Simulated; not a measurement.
Input file for the program:

Input:
```yaml
crystal:
  lattice:
    - [2.9862109607, 0.0, 0.0]
    - [-1.4931054804, 2.5861345531, 0.0]
    - [0.0, 0.0, 5.5051010011]
  atoms:
    - { symbol: Cd, position: [0.3333333333, 0.6666666667, 0.75] }
    - { symbol: Cd, position: [0.6666666667, 0.3333333333, 0.25] }
kpoints:
  mp_grid: { grid: [16, 16, 8] }
basis: { xc_grid: 2 }
hamiltonian:
  xc: pbe
  dispersion: d3bj
  pseudopotentials: { kind: paw }
scf:
  occupations: { method: gaussian, width: 0.1 }
relax:
  f_tol: 0.01
  max_steps: 60
  cell: { stress_tol: 0.008 }
output: { eigenvalues: true }
```

Output (shortened):

```
Pseudopotential: Cd, paw, valence charge 20
Functional definition: PBE
Crystal: 2 atoms, lattice volume = 42.514 Å³
Basis set: ecut = 420 eV, 823 PW (Γ), exchange–correlation on 40×40×80 points (8 copies of the dense FFT grid, shifted against one another)
Bands: 24, of which v1, the nominal top of the filled ones, is band 20 counted from 1 (19 counted from 0)
Symmetry: 24 space group operations
Space group: P63/mmc (ITA 194), of the structure as read, at distance tolerance 3.5e-5 Å
k-points: 150 of 2048
SCF iter   1: F=—  HF=-16509.784785 eV  |F-HF|=—  |Δ(HF+E_count)|=         —  Δρ=7.56e-4  dr2=2.19e-4  ethr=1.77e-3  ⟨swp⟩=5.6  Hψ=13750  notcnv=0
preconditioner: auto → Kerker (q_TF=auto, 2.701 Å⁻¹)
SCF iter   2: F=—  HF=-16509.785335 eV  |F-HF|=—  |Δ(HF+E_count)|=   5.49e-4  Δρ=4.95e-4  dr2=1.03e-4  ethr=5.48e-7  ⟨swp⟩=2.9  Hψ=8054  notcnv=0
SCF iter   3: F=—  HF=-16509.785360 eV  |F-HF|=—  |Δ(HF+E_count)|=   2.50e-5  Δρ=8.40e-5  dr2=3.46e-6  ethr=2.59e-7  ⟨swp⟩=2.8  Hψ=5350  notcnv=0
SCF iter   4: F=—  HF=-16509.785381 eV  |F-HF|=—  |Δ(HF+E_count)|=   2.09e-5  Δρ=4.36e-5  dr2=4.46e-7  ethr=8.66e-9  ⟨swp⟩=2.0  Hψ=5405  notcnv=0
iter 5 did not close the SCF: its close was put off for the readings that it lacked (scf_convergence_deferred on its scf_iter line)
SCF iter   5: F=-16509.785381 eV  HF=-16509.785381 eV  |F-HF|=2.15e-8  |Δ(HF+E_count)|=   1.52e-7  Δρ=1.14e-5  dr2=2.81e-8  ethr=1.12e-9  ⟨swp⟩=3.0  Hψ=6319  notcnv=0
SCF iter   6: F=-16509.785381 eV  HF=-16509.785381 eV  |F-HF|=3.78e-10  |Δ(HF+E_count)|=   3.04e-8  Δρ=1.87e-6  dr2=1.13e-9  ethr=7.01e-11  ⟨swp⟩=2.1  Hψ=11118  notcnv=0
SCF 1 converged in 6 iterations: F = -16509.785381 eV  dr2 = 1.13e-9
relax step   1: F+E_penalty+E_count = -16509.78538097 eV  Δ(F+E_penalty+E_count) = +0.000e0 eV  max|allowed force component| = 4.626e-17 eV/Å  Δτ_max = 0.0000 Å  P = +0.045 GPa  Ω = 42.514 Å³  (6 SCF iters, dr2 threshold 1.00e-7 eV, accepted)
Crystal: 2 atoms, lattice volume = 42.513 Å³
iter 1 solved again at ethr=9.85e-8 eV; its pass at ethr=3.10e-3 eV (dr2=3.94e-5 eV) is discarded
SCF iter   1: F=—  HF=-16509.785776 eV  |F-HF|=—  |Δ(HF+E_count)|=         —  Δρ=1.96e-4  dr2=2.12e-5  ethr=9.85e-8  ⟨swp⟩=2.2  Hψ=17303  notcnv=0
preconditioner: auto → Kerker (q_TF=auto, 2.701 Å⁻¹)
SCF iter   2: F=—  HF=-16509.785786 eV  |F-HF|=—  |Δ(HF+E_count)|=   1.07e-5  Δρ=1.34e-4  dr2=1.06e-5  ethr=5.31e-8  ⟨swp⟩=1.0  Hψ=3600  notcnv=0
SCF iter   3: F=—  HF=-16509.785785 eV  |F-HF|=—  |Δ(HF+E_count)|=   1.54e-6  Δρ=3.91e-5  dr2=6.74e-7  ethr=2.66e-8  ⟨swp⟩=1.4  Hψ=3799  notcnv=0
SCF iter   4: F=-16509.785784 eV  HF=-16509.785784 eV  |F-HF|=1.83e-8  |Δ(HF+E_count)|=   2.06e-7  Δρ=8.32e-6  dr2=3.19e-8  ethr=5.00e-10  ⟨swp⟩=5.1  Hψ=14247  notcnv=0
SCF 2 converged in 4 iterations: F = -16509.785784 eV  dr2 = 3.19e-8
relax step   2: F+E_penalty+E_count = -16509.78578442 eV  Δ(F+E_penalty+E_count) = -4.034e-4 eV  max|allowed force component| = 7.401e-17 eV/Å  Δτ_max = 0.0000 Å  P = -0.020 GPa  Ω = 42.513 Å³  energy of the carried Pulay correction = -3.053e-6 eV  (4 SCF …
Crystal: 2 atoms, lattice volume = 42.428 Å³
iter 1 solved again at ethr=3.84e-8 eV; its pass at ethr=3.10e-3 eV (dr2=1.53e-5 eV) is discarded
SCF iter   1: F=—  HF=-16509.785868 eV  |F-HF|=—  |Δ(HF+E_count)|=         —  Δρ=1.14e-4  dr2=8.22e-6  ethr=3.84e-8  ⟨swp⟩=2.5  Hψ=17303  notcnv=0
preconditioner: auto → Resta (q_TF=auto, 2.702 Å⁻¹)
SCF iter   2: F=—  HF=-16509.785879 eV  |F-HF|=—  |Δ(HF+E_count)|=   1.07e-5  Δρ=7.11e-5  dr2=3.18e-6  ethr=2.06e-8  ⟨swp⟩=1.0  Hψ=3600  notcnv=0
SCF iter   3: F=—  HF=-16509.785878 eV  |F-HF|=—  |Δ(HF+E_count)|=   4.82e-7  Δρ=2.68e-5  dr2=3.12e-7  ethr=7.96e-9  ⟨swp⟩=2.2  Hψ=5154  notcnv=0
SCF iter   4: F=-16509.785878 eV  HF=-16509.785878 eV  |F-HF|=2.80e-10  |Δ(HF+E_count)|=   7.93e-8  Δρ=2.50e-6  dr2=1.74e-9  ethr=1.51e-10  ⟨swp⟩=2.2  Hψ=12733  notcnv=0
SCF 3 converged in 4 iterations: F = -16509.785878 eV  dr2 = 1.74e-9
relax step   3: F+E_penalty+E_count = -16509.78587842 eV  Δ(F+E_penalty+E_count) = -9.400e-5 eV  max|allowed force component| = 7.864e-17 eV/Å  Δτ_max = 0.0000 Å  P = +0.061 GPa  Ω = 42.428 Å³  energy of the carried Pulay correction = +2.970e-5 eV  (4 SCF …
Crystal: 2 atoms, lattice volume = 42.495 Å³
iter 1 solved again at ethr=3.23e-9 eV; its pass at ethr=3.10e-3 eV (dr2=1.29e-6 eV) is discarded
SCF iter   1: F=—  HF=-16509.785846 eV  |F-HF|=—  |Δ(HF+E_count)|=         —  Δρ=8.98e-5  dr2=3.66e-6  ethr=3.23e-9  ⟨swp⟩=2.6  Hψ=17359  notcnv=0
preconditioner: auto → Resta (q_TF=auto, 2.701 Å⁻¹)
SCF iter   2: F=—  HF=-16509.785857 eV  |F-HF|=—  |Δ(HF+E_count)|=   1.08e-5  Δρ=3.33e-5  dr2=5.25e-7  ethr=3.23e-9  ⟨swp⟩=2.0  Hψ=5619  notcnv=0
SCF iter   3: F=—  HF=-16509.785857 eV  |F-HF|=—  |Δ(HF+E_count)|=   1.36e-7  Δρ=1.35e-5  dr2=7.09e-8  ethr=1.12e-9  ⟨swp⟩=2.5  Hψ=4909  notcnv=0
SCF iter   4: F=-16509.785857 eV  HF=-16509.785857 eV  |F-HF|=3.64e-11  |Δ(HF+E_count)|=   1.85e-9  Δρ=2.85e-6  dr2=2.07e-9  ethr=2.29e-11  ⟨swp⟩=4.0  Hψ=11912  notcnv=0
SCF 4 converged in 4 iterations: F = -16509.785857 eV  dr2 = 2.07e-9
relax step   4: F+E_penalty+E_count = -16509.78585677 eV  Δ(F+E_penalty+E_count) = +2.164e-5 eV  max|allowed force component| = 6.476e-17 eV/Å  Δτ_max = 0.0000 Å  P = -0.031 GPa  Ω = 42.495 Å³  energy of the carried Pulay correction = +2.042e-6 eV  (4 SCF …
Crystal: 2 atoms, lattice volume = 42.473 Å³
iter 1 solved again at ethr=4.97e-10 eV; its pass at ethr=3.10e-3 eV (dr2=1.99e-7 eV) is discarded
SCF iter   1: F=—  HF=-16509.785857 eV  |F-HF|=—  |Δ(HF+E_count)|=         —  Δρ=3.29e-5  dr2=4.71e-7  ethr=4.97e-10  ⟨swp⟩=2.5  Hψ=17407  notcnv=0
preconditioner: auto → Resta (q_TF=auto, 2.701 Å⁻¹)
SCF iter   2: F=—  HF=-16509.785869 eV  |F-HF|=—  |Δ(HF+E_count)|=   1.17e-5  Δρ=1.15e-5  dr2=6.32e-8  ethr=4.97e-10  ⟨swp⟩=2.3  Hψ=6248  notcnv=0
SCF iter   3: F=—  HF=-16509.785869 eV  |F-HF|=—  |Δ(HF+E_count)|=   1.80e-8  Δρ=4.66e-6  dr2=8.64e-9  ethr=1.58e-10  ⟨swp⟩=2.2  Hψ=4954  notcnv=0
SCF iter   4: F=-16509.785869 eV  HF=-16509.785869 eV  |F-HF|=7.28e-12  |Δ(HF+E_count)|=  6.44e-10  Δρ=9.76e-7  dr2=2.71e-10  ethr=8.87e-12  ⟨swp⟩=3.8  Hψ=10736  notcnv=0
SCF 5 converged in 4 iterations: F = -16509.785869 eV  dr2 = 2.71e-10
relax step   5: F+E_penalty+E_count = -16509.78586863 eV  Δ(F+E_penalty+E_count) = -1.186e-5 eV  max|allowed force component| = 1.735e-16 eV/Å  Δτ_max = 0.0000 Å  P = +0.001 GPa  Ω = 42.473 Å³  energy of the carried Pulay correction = +1.134e-5 eV  (4 SCF …
Crystal: 2 atoms, lattice volume = 42.473 Å³
Basis set: ecut = 420 eV, 823 PW (Γ), exchange–correlation on 48×48×80 points (8 copies of the dense FFT grid, shifted against one another)
iter 1 solved again at ethr=1.60e-9 eV; its pass at ethr=3.10e-3 eV (dr2=6.40e-7 eV) is discarded
SCF iter   1: F=—  HF=-16509.785835 eV  |F-HF|=—  |Δ(HF+E_count)|=         —  Δρ=1.68e-5  dr2=1.91e-8  ethr=1.60e-9  ⟨swp⟩=3.8  Hψ=23761  notcnv=0
preconditioner: auto → Resta (q_TF=auto, 2.701 Å⁻¹)
SCF iter   2: F=—  HF=-16509.785849 eV  |F-HF|=—  |Δ(HF+E_count)|=   1.41e-5  Δρ=8.66e-6  dr2=4.93e-9  ethr=4.76e-11  ⟨swp⟩=2.4  Hψ=6077  notcnv=0
SCF iter   3: F=—  HF=-16509.785849 eV  |F-HF|=—  |Δ(HF+E_count)|=   1.74e-8  Δρ=8.50e-7  dr2=1.05e-10  ethr=1.23e-11  ⟨swp⟩=2.4  Hψ=5924  notcnv=0
SCF iter   4: F=—  HF=-16509.785849 eV  |F-HF|=—  |Δ(HF+E_count)|=  7.64e-11  Δρ=1.88e-7  dr2=8.66e-12  ethr=2.62e-13 (applied; sched 1.00e-12)  ⟨swp⟩=2.0  Hψ=6174  notcnv=0
SCF iter   5: F=-16509.785849 eV  HF=-16509.785849 eV  |F-HF|=3.64e-12  |Δ(HF+E_count)|=  3.64e-12  Δρ=3.59e-8  dr2=3.30e-13  ethr=1.00e-12  ⟨swp⟩=3.0  Hψ=14534  notcnv=0
SCF 6 converged in 5 iterations: F = -16509.785849 eV  dr2 = 3.30e-13
relax step   6: F+E_penalty+E_count = -16509.78584944 eV  Δ(F+E_penalty+E_count) = +1.919e-5 eV  max|allowed force component| = 1.735e-16 eV/Å  Δτ_max = 0.0000 Å  P = +0.000 GPa  Ω = 42.473 Å³  stress off target by 3.78e-3 GPa  SCF on the basis re-selected at …
basis re-selected at this cell: Δ(F+E_penalty+E_count) = +1.919e-5 eV, ΔP =  0.000 GPa vs the last step
the relaxation is at rest under the 24 symmetry operations that the run kept from its start: a minimum is not shown …
SCF converged after 5 iterations
Stability not checked: this state was not tested for a lower state beside it, because too few of the mixer's solves of this state at the end of the SCF gave a …
Free energy (F): -16509.785849 eV
Harris-Foulkes:  -16509.785849 eV  (|F-HF|=3.64e-12)
Internal energy: -16509.783901 eV  (E = F + TS)
E sigma→0 (E₀):  -16509.784875 eV
Entropy (-TS):   -0.001948 eV (-0.974 meV/atom)
Fermi energy:    15.109328 eV
--- Per-component energies (eV) ---
  E_band       = -777.535857
  E_kinetic    = 1010.119863
  E_local      = -5806.943679  (includes V_loc(G=0)·N_el)
  E_nonlocal   = 63.984831
  E_hartree    = 2738.169022
  E_xc         = -354.822243
  E_vxc        = -445.138326  (∫ρ·V_xc dr)
  E_paw        = -8163.740838  (= ΣΔE_a)
  E_vpaw       = -1075.896636  (= ΣTr[D̂ρ^β])
  E_aug_tail   = 0.000028  (compensation charges beyond the density's cutoff)
  E_ewald      = -5995.648915
  E_disp       = -0.901970  (pairwise vdW)
  E_smearing   = -0.001948  (= −TS)
  E_closure    = 0.000000  (closes the sum)
  Σ components = -16509.785849   (vs F -16509.785849, Δ=0.00e0)
  [band-id]    e_kinetic+e_local+e_nonlocal+2·e_hartree+e_vxc+e_vpaw+e_augmentation_tail = -777.535874   (vs E_band -777.535857, Δ=-1.71e-5)
--- Forces (eV/Å), atoms counted from 1 ---
  atom   1  Cd     0.00000000     0.00000000     0.00000000
  atom   2  Cd     0.00000000     0.00000000     0.00000000
  max |Σ_I F_I| component: 2.78e-17 eV/Å
--- Stress (GPa, compression-positive) ---
       -0.001364       0.000000       0.000000
        0.000000      -0.001364       0.000000
        0.000000       0.000000       0.003780
  P = ⅓ Tr σ = 0.0004 GPa (0.004 kbar)
--- Band table (eV; the first three rows and the last of 150) ---
  k-point 0: bands = ["-88.1155", "-88.1140", "-49.1773", "-49.1529", "-49.1406", "-49.1406", "-49.1377", "-49.1377", "5.1105", "5.4386", "5.7440", "5.7440", "5.8063", "5.8063", "6.0180", "6.2218", "6.2218", "6.5282", "6.5282", "12.0197", "12.3638", …
  k-point 1: bands = ["-88.1155", "-88.1140", "-49.1763", "-49.1538", "-49.1405", "-49.1405", "-49.1378", "-49.1378", "5.1227", "5.4258", "5.7418", "5.7418", "5.8006", "5.8006", "6.1177", "6.2382", "6.2382", "6.5200", "6.5200", "10.7739", "13.7691", …
  k-point 2: bands = ["-88.1153", "-88.1142", "-49.1737", "-49.1564", "-49.1402", "-49.1402", "-49.1381", "-49.1381", "5.1577", "5.3897", "5.7384", "5.7384", "5.7856", "5.7856", "6.2818", "6.2818", "6.4164", "6.4954", "6.4954", "9.5397", "15.4798", "23.4001", …
  k-point 149: bands = ["-88.1106", "-88.1106", "-49.1775", "-49.1775", "-49.1713", "-49.1713", "-49.1571", "-49.1571", "5.5095", "5.5095", "5.7258", "5.7258", "5.9188", "5.9188", "6.1062", "6.1062", "6.5340", "6.5340", "15.2733", "15.2733", "16.7649", …
--- Relaxed structure (5 steps of the walk, 5 accepted, 1 SCFs on fresh bases) ---
  F+E_penalty+E_count = -16509.78584944 eV   max|allowed force component| = 1.735e-16 eV/Å   (the final SCF, on the basis selected at the relaxed cell)
  cell:  # Å, volume = 42.4726 Å³
    - [2.9950011025791943, 2.8952533759978798e-11, 0.0]
    - [-1.4975005513146704, 2.5937470391815096, 0.0]
    - [0.0, 0.0, 5.467438756088077]
  atoms:
    - { symbol: Cd, position: [0.3333333333333332, 0.6666666666666664, 0.7499999999999998] }
    - { symbol: Cd, position: [0.6666666666666666, 0.33333333333333326, 0.24999999999999997] }
```

Cost: around 30 core-seconds (rough) on shared cores.

Space group P6_3/mmc (hcp (Mg type)). The PBE+D3(BJ) relaxation kept the symmetry of its start. The pairwise dispersion correction was not fitted to metals. Scalar-relativistic: spin–orbit coupling is off unless named, which matters more the heavier the elements.

Potentials: the later of the program's two PAW sets.

The program is a plane-wave DFT code.
